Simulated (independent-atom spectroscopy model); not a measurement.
X-ray reflectivity of CaF₂ / SiC

Simulated: specular X-ray reflectivity by Parratt recursion with Névot-Croce roughness and Henke factors; no beam divergence or background; θ is the grazing angle of incidence, not 2θ. Photon energy 8047.8 eV; layers from the top.

```
layer  density (g/cm³)  thickness (nm)  roughness of its top (nm)
 CaF₂             2.87            17.6                       0.34
  SiC             3.21       substrate                       0.83
```

(θ (°), log₁₀ R): (0.100, -0.01), (0.150, -0.02), (0.200, -0.04), (0.250, -0.15), (0.300, -1.17), (0.350, -1.42), (0.400, -1.91), (0.450, -2.28), (0.500, -2.34), (0.550, -2.44), (0.600, -2.69), (0.650, -2.98), (0.700, -3.09), (0.750, -3.10), (0.800, -3.20), (0.850, -3.41), (0.900, -3.60), (0.950, -3.65), (1.000, -3.67), (1.050, -3.77), (1.100, -3.94), (1.150, -4.07), (1.200, -4.11), (1.250, -4.13), (1.300, -4.23), (1.350, -4.36), (1.400, -4.46), (1.450, -4.50), (1.500, -4.54), (1.550, -4.62), (1.600, -4.73), (1.650, -4.81), (1.700, -4.86), (1.750, -4.90), (1.800, -4.98), (1.850, -5.07), (1.900, -5.14), (1.950, -5.19), (2.000, -5.24), (2.050, -5.31), (2.100, -5.39), (2.150, -5.45), (2.200, -5.51), (2.250, -5.56), (2.300, -5.63), (2.350, -5.69), (2.400, -5.76), (2.450, -5.81), (2.500, -5.87), (2.550, -5.93)

The reflectivity stays below one half from 0.3° on. Away from its ends the grid shows no minima deeper than 0.02 in log₁₀ R, and log₁₀ R is -5.9 at 2.55°.
